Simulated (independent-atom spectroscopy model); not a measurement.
## Neutron scattering length density of YbMg₂

Material: YbMg₂, density 4.332 g/cm³ (from a cell in the Crystallography Open Database). Computed from tabulated neutron scattering lengths and cross sections; absorption goes as the wavelength, and magnetic scattering is left out.

Wavelength 1.798 Å.

- Scattering length density: 2.73 × 10⁻⁶ Å⁻²
- Critical q: 0.0117 Å⁻¹
- Absorption coefficient: 0.411 cm⁻¹
- Incoherent coefficient: 0.0490 cm⁻¹
- N × coherent cross section (no crystal structure): 0.314 cm⁻¹
- 1/e length, absorption and incoherent: 21.7 mm
- X-ray scattering length density at Cu Kα (rₑNΣf₁, Henke): 28.9 × 10⁻⁶ Å⁻²
